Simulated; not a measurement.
```cif
data_Al4N4
_chemical_formula_sum 'Al4 N4'
_space_group_name_H-M_alt 'P42/mnm'
_space_group_IT_number 136
_space_group_name_Hall '-P 4n 2n'
_cell_length_a 5.29427
_cell_length_b 5.29427
_cell_length_c 3.10895
_cell_angle_alpha 90.000
_cell_angle_beta 90.000
_cell_angle_gamma 90.000
loop_
_atom_site_label
_atom_site_type_symbol
_atom_site_symmetry_multiplicity
_atom_site_Wyckoff_symbol
_atom_site_fract_x
_atom_site_fract_y
_atom_site_fract_z
_atom_site_occupancy
Al1 Al 4 g 0.17715 0.17715 0.50000 1
N1 N 4 f 0.31530 0.31530 0.00000 1
```

**Question.** Do the factor-group analysis of the Γ-point phonons.

**Answer.** Point group 4/mmm, 8 atoms in the primitive cell, 24 modes. Γ = 2A1g + 2A2g + 2B1g + 2B2g + 2Eg + 2A2u + 2B1u + 4Eu. Acoustic: A2u + Eu. IR active: A2u + 3Eu. Raman active: 2A1g + 2B1g + 2B2g + 2Eg. Silent: 2A2g + 2B1u. (Labels as in phonopy's character tables, standard setting.)

Cell and atoms are relaxed ones (PBEsol, not spin-polarised, no dispersion term). The cell is a decorated prototype, which may or may not be a known phase. By spglib and pymatgen, symprec 0.01 Å.
